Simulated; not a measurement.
Here is the system:

SiO2:
```
CELL_PARAMETERS angstrom
      5.02806     0.00000     0.00000
      0.00000     5.02806     0.00000
      0.00000     0.00000     7.00967
ATOMIC_POSITIONS crystal
  Si 0.70192 0.70192 0.50000
  Si 0.79808 0.20192 0.75000
  Si 0.29808 0.29808 0.00000
  Si 0.20192 0.79808 0.25000
  O  0.89804 0.76042 0.32164
  O  0.73958 0.39804 0.57164
  O  0.10196 0.23958 0.82164
  O  0.26042 0.60196 0.07164
  O  0.39804 0.73958 0.42836
  O  0.23958 0.10196 0.17836
  O  0.60196 0.26042 0.92836
  O  0.76042 0.89804 0.67836
```

This is the PBEsol-relaxed structure. Tensor components refer to the Cartesian frame of this cell.

Task: All from plane-wave PAW PBEsol, unless another level is named. Predict the Young's modulus.

Result: 59.6 GPa.

Task: And the elastic constants (relaxed ions, GPa)?

Result: C11 = 52.2, C12 = 3.1, C13 = -8.1, C33 = 43.8, C44 = 70.3, C66 = 26.0.

Space group P4_12_12. The cell was relaxed with PBEsol under the symmetry of its start.

Potentials: the earlier of the program's two PAW sets. The files were generated under PBE; for other functionals the program regenerates the frozen cores, and for LDA and PBEsol the local potential too.
